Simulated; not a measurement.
**Question.** Each is relaxed and computed with an electronic-structure code at the r²SCAN level (PAW). Which is the only one with a gap?
(A) SrGe2Ir2, I4/mmm (Sr on 2a, Ge on 4e, Ir on 4d)
(B) TaGe2, P6_222 (Ta on 3d, Ge on 6j)
(C) SrCo2P2, I4/mmm (Sr on 2a, Co on 4d, P on 4e)
(D) Ta2O5, I4/mmm (Ta on 4e, O on 2a, O on 8f)

**Answer.** D, Ta2O5, I4/mmm (Ta on 4e, O on 2a, O on 8f). Ta2O5: gap 2.15 eV (direct); TaGe2: metal; SrCo2P2: metal; SrGe2Ir2: metal. Spin orders computed, not proven ground states: SrCo2P2, I4/mmm (Sr on 2a, Co on 4d, P on 4e) ferromagnetic. Standing as an ambient phase not checked: Ta2O5, I4/mmm (Ta on 4e, O on 2a, O on 8f); TaGe2, P6_222 (Ta on 3d, Ge on 6j); SrCo2P2, I4/mmm (Sr on 2a, Co on 4d, P on 4e); SrGe2Ir2, I4/mmm (Sr on 2a, Ge on 4e, Ir on 4d). Unstable at this level: Ta2O5, I4/mmm (Ta on 4e, O on 2a, O on 8f). All cells were relaxed under the symmetry of their starts (and spin orders); stability against distortions was not tested throughout. Rows with no word on spin ran without spin polarisation. Spin–orbit coupling is left out wherever it is not named.

Potentials: the later of the program's two PAW sets.
